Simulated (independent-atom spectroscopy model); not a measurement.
Angle-resolved photoemission from 2.9 nm TiO₂ on Si

Simulated: angle-resolved photoelectron peak ratio of a uniform film on a substrate, with effective attenuation lengths from TPP-2M inelastic mean free paths (nominal band gaps) corrected for elastic scattering by the single-scattering albedo, Dirac-Hartree-Slater cross sections, magic-angle geometry in the dipole approximation. Angles are from the surface normal. Film TiO₂ (3.83 g/cm³) on Si (2.33 g/cm³), photon energy 5414.7 eV, peaks Ti 1s (film) and Si 1s (substrate).

Attenuation lengths: 0.959 nm for the film peak in the film, 5.64 nm for the substrate peak in the film and 6.42 nm in the substrate.

The ratio is R = R∞·[1 − exp(−d/(L_f cos θ))]/exp(−d/(L_s cos θ)), with L_f and L_s the first two lengths and R∞ = 0.4078 the ratio of the bulk signals, which holds the third.

```
emission angle (°)  film/substrate ratio
                 0                 0.649
                10                 0.656
                20                 0.677
                30                 0.716
                40                 0.783
                45                 0.833
                50                 0.900
                55                 0.995
```
